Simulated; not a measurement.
Free-standing sheets of Bi2Se3, quintuple layer layer and VAs4Si2, MA2Z4 (prismatic core, outer Z over the empty site)-type layer are relaxed with plane-wave PAW r²SCAN+D4. Aligned at the vacuum level, what band offsets and what type of junction result?

Bi2Se3: VBM -6.20, CBM -4.98 eV; VAs4Si2: VBM -5.31, CBM -5.16 eV. Valence offset 0.88 eV (VAs4Si2 higher), conduction offset 0.18 eV (VAs4Si2 lower): type I (straddling).

Mismatch of the primitive lattice constants: 4.138 against 3.613 Å, 14.5 %.

Natural alignment of Kohn–Sham levels: no interface dipole, strain or quasiparticle shift.

Spin orders computed, not proven ground states: VAs4Si2, MA2Z4 (prismatic core, outer Z over the empty site)-type layer ferromagnetic. All cells were relaxed under the symmetry of their starts (and spin orders); stability against distortions was not tested throughout. Scalar-relativistic: spin–orbit coupling is off. In Bi2Se3 it lowers the Bi 6p conduction edge markedly, so the small conduction offset can change sign and the junction become type II (staggered). Constructed layers (a layer type filled with these elements): VAs4Si2, MA2Z4 (prismatic core, outer Z over the empty site)-type layer.

Potentials: the later of the program's two PAW sets.

Edges and masses are those of Kohn–Sham bands, whose gap is no quasiparticle gap.
